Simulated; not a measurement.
Molecular dynamics on a 1×1×1 supercell (3 atoms) of WSe2 (CdCl2 type), relaxed with r2SCAN+rVV10. Forces come from PBEsol: constant energy and volume (NVE), velocities drawn at 450 K, steps of 3 fs. Classical nuclei, no spin polarisation; a few dozen steps show the first response, not equilibrium. The structure comes from a prototype and may be hypothetical.

```yaml
crystal:
  lattice:
    - [1.6433003578, 0.948759904, 6.4972669668]
    - [-1.6433003578, 0.948759904, 6.4972669668]
    - [0.0, -1.8975198079, 6.4972669668]
  atoms:
    - { symbol: W, position: [0.0, 0.0, 0.0] }
    - { symbol: Se, position: [0.2462563275, 0.2462563275, 0.2462563275] }
    - { symbol: Se, position: [0.7537436725, 0.7537436725, 0.7537436725] }
kpoints:
  mp_grid: { grid: [4, 4, 4] }
hamiltonian:
  xc: pbesol
scf:
  occupations: { method: fermi_dirac, width: 0.039 }
md:
  ensemble: nve
  temperature: 450
  timestep: 3.0
  n_steps: 30
  initial_velocities: maxwell_boltzmann
  seed: 9480
```

Run as `dft run input.yaml --threads 4 --pin off --max-ram 3686MiB --backend cpu --events-out ev --progress --plain --runs-dir out`. It took 27 s on 4 threads of Arm Neoverse V1, on a shared host; peak host memory 0.39 GiB.

```csv
step,t (fs),T (K),free energy F from step 0 (meV/atom),kinetic energy (meV/atom),largest force (eV/Å)
0,0,450,0.0,38.8,0.14
1,3,452,-0.2,38.9,0.16
2,6,442,0.7,38.0,0.32
3,9,420,2.6,36.2,0.46
4,12,388,5.4,33.4,0.60
5,15,348,8.8,30.0,0.72
6,18,303,12.7,26.1,0.85
7,21,256,16.8,22.0,0.98
8,24,208,20.9,17.9,1.08
9,27,163,24.8,14.0,1.17
10,30,123,28.3,10.6,1.25
11,33,90,31.1,7.8,1.30
12,36,66,33.2,5.7,1.34
13,39,52,34.5,4.4,1.35
14,42,48,34.8,4.1,1.35
15,45,54,34.3,4.6,1.33
16,48,69,32.9,6.0,1.30
17,51,93,30.9,8.0,1.24
18,54,124,28.2,10.7,1.17
19,57,159,25.2,13.7,1.08
20,60,196,22.0,16.9,0.97
21,63,233,18.8,20.1,0.86
22,66,267,15.8,23.0,0.74
23,69,296,13.3,25.5,0.61
24,72,317,11.5,27.3,0.51
25,75,330,10.4,28.4,0.45
26,78,333,10.1,28.7,0.46
27,81,327,10.6,28.2,0.58
28,84,313,11.9,27.0,0.73
29,87,291,13.7,25.1,0.86
30,90,264,16.0,22.8,0.98
```

The temperature starts at 450 K, is lowest at step 14 (48 K, 42 fs) and ends at 264 K. The atoms start on their lattice sites with kinetic energy alone, so much of it first passes into potential energy. The conserved energy stays within 0.13 meV an atom. 

Positions (Å) and forces (eV/Å) at step 30:
```
W   -0.027   0.028  -0.017     0.299  -0.288   0.889
Se   0.080  -0.049   4.828    -0.459   0.294  -0.756
Se  -0.017  -0.016  14.703     0.160  -0.006  -0.133
```
